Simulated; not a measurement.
Polymorphs of Ti$_{2}$N, each relaxed with plane-wave PAW PBE:

A: anti-anatase (I4_1/amd)
a = b = 4.146 Å, c = 8.874 Å, α = β = γ = 90.00°

```json
[
 {"atom": "Ti", "site": "8e", "symmetry": "2mm.", "x": "0.0000", "y": "0.0000", "z": "0.2690"},
 {"atom": "N", "site": "4b", "symmetry": "-4m2", "x": "0.0000", "y": "0.0000", "z": "0.5000"}
]
```

B: anti-rutile (P4_2/mnm)
a = b = 4.953 Å, c = 3.033 Å, α = β = γ = 90.00°

```tsv
atom	site	symmetry	x	y	z
Ti	4f	m.2m	0.2971	0.2971	0.0000
N	2a	m.mm	0.0000	0.0000	0.0000
```

Q: Order them by energy per atom at 0 K (lowest first) at the level PBE.

A: B (+0 meV/atom), A (+14 meV/atom)

Standing as an ambient phase not checked: A; B. All cells were relaxed under the symmetry of their starts (and spin orders); stability against distortions was not tested throughout. Rows with no word on spin ran without spin polarisation.

Energies hold the estimated change up to a 700 eV cutoff; steps of a few meV lie near the error of the meshes.

Potentials: the later of the program's two PAW sets.
